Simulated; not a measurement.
YbSb:
```cif
data_Sb4Yb4
_chemical_formula_sum 'Yb4 Sb4'
_space_group_name_H-M_alt 'Fm-3m'
_space_group_IT_number 225
_space_group_name_Hall '-F 4 2 3'
_cell_length_a 6.11237
_cell_length_b 6.11237
_cell_length_c 6.11237
_cell_angle_alpha 90.000
_cell_angle_beta 90.000
_cell_angle_gamma 90.000
loop_
_atom_site_label
_atom_site_type_symbol
_atom_site_symmetry_multiplicity
_atom_site_Wyckoff_symbol
_atom_site_fract_x
_atom_site_fract_y
_atom_site_fract_z
_atom_site_occupancy
Yb1 Yb 4 b 0.50000 0.50000 0.50000 1
Sb1 Sb 4 a 0.00000 0.00000 0.00000 1
```
(The calculation used a cell of 2 atoms; values per cell refer to that cell.)

Relaxed with PBEsol.

### Question
Tabulate the valence density and the electron localisation function along the shortest Yb–Sb contact (3.06 Å), plane-wave PAW PBEsol.

### Answer


| distance from Yb (Å) | density (e/Å³) | ELF |
|---|---|---|
| 0.31 | 24.99 | 0.76 |
| 0.46 | 13.66 | 0.81 |
| 0.61 | 6.09 | 0.79 |
| 0.76 | 2.42 | 0.69 |
| 0.92 | 0.98 | 0.50 |
| 1.07 | 0.46 | 0.27 |
| 1.22 | 0.27 | 0.15 |
| 1.38 | 0.22 | 0.19 |
| 1.53 | 0.22 | 0.40 |
| 1.68 | 0.27 | 0.58 |
| 1.83 | 0.35 | 0.57 |
| 1.99 | 0.49 | 0.46 |
| 2.14 | 0.74 | 0.38 |
| 2.29 | 1.33 | 0.29 |
| 2.44 | 2.97 | 0.14 |
| 2.60 | 6.83 | 0.03 |
| 2.75 | 13.27 | 0.00 |

The density is the valence pseudo-density with augmentation charge, so density and ELF within about 1 Å of a nucleus are not all-electron values.

The workflow started from an entry of the Crystallography Open Database (COD). Its standing as an ambient phase is unchecked. The cell was relaxed with PBEsol under the symmetry of its start; its stability against distortions is not shown here. The workflow began spin-polarised and lost its moments. The 4f shell is in the valence. No Hubbard U is applied. Scalar-relativistic: spin–orbit coupling is off unless named, which matters more the heavier the elements.

Potentials: the later of the program's two PAW sets.
